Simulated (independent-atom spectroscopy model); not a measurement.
## Electron backscattering and penetration of FeRe₃

Material: FeRe₃, density 18.318 g/cm³ (from a DFT-relaxed cell). Monte Carlo simulation with 6000 electron tracks, free-atom Dirac elastic cross sections and the Joy-Luo stopping power; no straggling, secondaries or channelling.

Beam tilt 60° from the normal.

| beam (keV) | backscatter coefficient | mean exit energy / beam energy | depth holding 99 % of tracks (nm) | median deposition depth (nm) | radius holding 90 % of exits (nm) |
| --- | --- | --- | --- | --- | --- |
| 3 | 0.57 | 0.77 | 31 | 6.9 | 18 |
| 20 | 0.63 | 0.83 | 490 | 130 | 270 |
| 30 | 0.63 | 0.83 | 930 | 250 | 510 |

Run: 1.3 s of CPU time on 1 thread of Intel(R) Xeon(R) Processor @ 2.60GHz (shared host), peak memory 0.87 GiB.
